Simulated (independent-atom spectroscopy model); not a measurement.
**Li₂Ni₂SbO₆: microprobe k-ratios**

Material: Li₂Ni₂SbO₆, density 4.878 g/cm³ (from a DFT-relaxed cell). k-ratios are calculated against notional pure-element standards by Monte Carlo with 8000 tracks; absorption is included, secondary fluorescence is not, and H to Be give no line. Absorption of lines under 1 keV comes from tables that are poor there, so their k-ratios are uncertain by tens of per cent; lines near an edge of the matrix are ill-defined too.

Input settings:

```yaml
task: "epma"
elements: ["Li", "Ni", "Sb", "O"]
counts: [2, 2, 1, 6]
density: 4.878   # g/cm^3
beam_energy: 15.0   # keV
take_off_angle: 52.5   # deg
```

Beam 15 keV at normal incidence, take-off angle 52.5°.

```
 line  mass share (%)  k-ratio  k / mass fraction  escaping fraction  mean depth (nm)
Ni Kα            33.6    0.325               0.97               0.98              230
Sb Lα            34.9    0.291               0.83               0.94              310
 O Kα            27.5    0.233               0.85               0.52              380
```

Run: 0.69 s of CPU time on 1 thread of Intel(R) Xeon(R) Processor @ 2.60GHz (shared host), peak memory 0.87 GiB. The time includes the standards where they had not yet been cached.
